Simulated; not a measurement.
A starting guess for Mg:

```
CELL_PARAMETERS angstrom
      1.73643    -2.59367     0.00000
      1.73643     2.59367     0.00000
      0.00000     0.00000     5.10133
ATOMIC_POSITIONS crystal
  Mg 0.72917 0.27083 0.75000
  Mg 0.27083 0.72917 0.25000
```

Task: What pressure and largest force component does the unnamed program at the PBEsol level (PAW) find here?

Result: -0.8 GPa and 0.04 eV/Å.

Task: Cell and atoms are relaxed under the start's symmetry. What changes?

Result: The volume shrinks by 2.0 % and the energy changes by -30 meV/atom; space group P6_3/mmc (from Cmcm). Structure at the end of this first relaxation, on a coarse k-mesh:
```
CELL_PARAMETERS angstrom
      1.59411    -2.76205     0.00000
      1.59411     2.76205     0.00000
      0.00000     0.00000     5.11123
ATOMIC_POSITIONS crystal
  Mg 0.66646 0.33354 0.75000
  Mg 0.33354 0.66646 0.25000
```

The cell was relaxed with PBEsol under the symmetry of its start.

Potentials: the earlier of the program's two PAW sets. The files were generated under PBE; for other functionals the program regenerates the frozen cores, and for LDA and PBEsol the local potential too.
